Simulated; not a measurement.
W2CF2:
```
CELL_PARAMETERS angstrom
      2.81982     0.00000     0.00000
     -1.40991     2.44203     0.00000
      0.00000     0.00000    38.00000
ATOMIC_POSITIONS crystal
  F  0.33333 0.66667 0.42232
  W  0.66667 0.33333 0.46331
  C  0.00000 0.00000 0.50000
  W  0.33333 0.66667 0.53669
  F  0.66667 0.33333 0.57768
```
The layer is periodic in x and y and isolated along z.

In-plane strain on the r²SCAN+D4-relaxed layer, atoms relaxed; DFT-r²SCAN+D4 with PAW potentials. Strained cells keep their symmetry and size, so buckling under compression is not allowed; words on stability below refer to the unstrained layer.

| strain x / y (%) | ΔE (meV/atom) | tension xx (N/m) | tension yy (N/m) | thickness (Å) | work function (eV) |
|---|---|---|---|---|---|
| -4 / -4 | (withheld) | (withheld) | (withheld) | (withheld) | (withheld) |
| -2 / -2 | 9.8 | -4.76 | -4.76 | 6.03 | 5.74 |
| -1 / 0 | 1.0 | -2.26 | -0.94 | 5.93 | 5.72 |
| 0 / 0 | 0.0 | 0.01 | 0.01 | 5.90 | 5.67 |
| 1 / 0 | (withheld) | (withheld) | (withheld) | (withheld) | (withheld) |
| 2 / 2 | 11.6 | 6.58 | 6.58 | 5.81 | 5.48 |
| 4 / 4 | 43.3 | 10.43 | 10.43 | 5.70 | 5.30 |

Some entries are withheld; supply them.


- 1 / 0, ΔE (meV/atom): 1.0
- 1 / 0, tension xx (N/m): 2.45
- 1 / 0, tension yy (N/m): 0.95
- 1 / 0, thickness (Å): 5.88
- 1 / 0, work function (eV): 5.62
- -4 / -4, ΔE (meV/atom): 43.8
- -4 / -4, tension xx (N/m): -16.17
- -4 / -4, tension yy (N/m): -16.17
- -4 / -4, thickness (Å): 6.10
- -4 / -4, work function (eV): 5.83

Space group P-3m1 (M2XT2 MXene (fcc sites)-type). The layer was typed in or built on a layer type; whether it exists free-standing was not checked. The r²SCAN+D4 relaxation kept the symmetry of its start; whether a distortion lowers the energy is not shown. No spin polarisation was allowed. No Hubbard U is applied. Scalar-relativistic: spin–orbit coupling is off unless named, which matters more the heavier the elements.

Potentials: the later of the program's two PAW sets.
